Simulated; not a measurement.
# Ti3WC4 and its competing phases

Level of theory: DFT PBE, scalar-relativistic, plane waves, PAW. All cells share a 420 eV cutoff and Γ-centred k meshes spaced at most about 0.3 Å⁻¹ (about 0.25 or finer for metals, 2π included). No spin polarisation.

Formation energies are uncorrected and refer to the elements' standard structures at the same level.

Temperature and zero-point effects are left out. The k mesh leaves some 4 meV/atom of noise in the energy of each metallic cell. These runs have no spin–orbit coupling, which can matter for W. The reference form of C is held partly by dispersion forces, which this level lacks.

The competitors are the elements and 8 reference phases of this chemical system (from databases or known types: Ti2C, Ti3C2, Ti8C5, TiC, TiW, TiWC2, W2C, WC), relaxed at the same level; other known phases may be missing.

The candidate was reached from: Ti and W ordered on rock salt sites.

```
Ti W C
1.0
    -2.16466    2.16466    4.33735
     2.16466   -2.16466    4.33735
     2.16466    2.16466   -4.33735
Ti W C
3 1 4
Direct
  0.75000 0.25000 0.50000
  0.25000 0.75000 0.50000
  0.00000 0.00000 0.00000
  0.50000 0.50000 0.00000
  0.50000 0.00000 0.50000
  0.00000 0.50000 0.50000
  0.24870 0.24870 0.00000
  0.75130 0.75130 0.00000
```

The lowest competing mixture at this composition:

| phase | space group | source | share of atoms | ΔE_f (eV/atom) |
| --- | --- | --- | --- | --- |
| TiC | Fm-3m (No. 225) | textbook type | 0.7500 | -0.831 |
| WC | P-6m2 (No. 187) | Materials Project | 0.2500 | -0.145 |

**Question.** What are the hull's energy here, the candidate's formation energy and its margin?

**Answer.** The hull lies at -0.659 eV/atom, the weighted sum of the last column. The candidate has -0.677 eV/atom, which is 18 meV/atom below it. The candidate matches no cell in the subsets of the Crystallography Open Database and the Materials Project at hand. So it is stable against the phases compared, though an unlisted phase or errors of the functional could undo that. Checks: no imaginary mode on a 2×2×2 q mesh.
